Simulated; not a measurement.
TeO$_{2}$:
```yaml
crystal:
  lattice:
    - [4.43337, 0.00000, 0.00000]
    - [0.00000, 4.88285, 0.00000]
    - [0.00000, 0.00000, 8.78387]
  atoms:
    - { symbol: Te, position: [0.38144, 0.03217, 0.60250] }
    - { symbol: Te, position: [0.11856, 0.96783, 0.10250] }
    - { symbol: Te, position: [0.88144, 0.46783, 0.39750] }
    - { symbol: Te, position: [0.61856, 0.53217, 0.89750] }
    - { symbol: O, position: [0.77460, 0.14286, 0.53971] }
    - { symbol: O, position: [0.72540, 0.85714, 0.03971] }
    - { symbol: O, position: [0.27460, 0.35714, 0.46029] }
    - { symbol: O, position: [0.22540, 0.64286, 0.96029] }
    - { symbol: O, position: [0.17102, 0.75354, 0.27543] }
    - { symbol: O, position: [0.32898, 0.24646, 0.77543] }
    - { symbol: O, position: [0.67102, 0.74646, 0.72457] }
    - { symbol: O, position: [0.82898, 0.25354, 0.22457] }
```

Relaxed with r²SCAN. Special points in fractions of this cell's reciprocal vectors: Γ (0.000, 0.000, 0.000); X (0.500, 0.000, 0.000); S (0.500, 0.500, 0.000); Y (0.000, 0.500, 0.000); Z (0.000, 0.000, 0.500); U (0.500, 0.000, 0.500); R (0.500, 0.500, 0.500); T (0.000, 0.500, 0.500).

Problem. List the band energies nearest the valence-band maximum at these points for r²SCAN (plane waves, PAW).

Solution. In eV from the valence-band maximum; about four levels below and three above (degenerate sets whole), none deeper than 8.9 eV; points with the same levels are listed once.

```tsv
k	below	above
Γ	-1.15 -1.13 -0.47 -0.01	4.29 4.51 4.83
X	-0.78 -0.78 -0.36 -0.36	4.00 4.00 5.24 5.24
S	-0.61 -0.61 -0.57 -0.57	3.96 3.96 4.33 4.33
Y	-1.01 -1.01 -0.40 -0.40	4.22 4.22 4.96 4.96
Z	-0.78 -0.78 -0.18 -0.18	3.84 3.84 5.18 5.18
U	-0.85 -0.85 -0.43 -0.43	4.26 4.26 4.26 4.26
R	-0.59 -0.59 -0.59 -0.59	4.29 4.29 4.29 4.29
T	-1.09 -1.09 -0.52 -0.52	4.34 4.34 4.99 4.99
```

Space group P2_12_12_1. The first step of the workflow began from a Materials Project structure, measured or hypothetical; the Crystallography Open Database files this formula in space group No. 19, but the cells were not matched. Its standing as an ambient phase is unchecked. The cell was relaxed with r²SCAN under the symmetry of its start; its stability against distortions is not shown here. Scalar-relativistic: spin–orbit coupling is off unless named, which matters more the heavier the elements.

Potentials: the later of the program's two PAW sets.
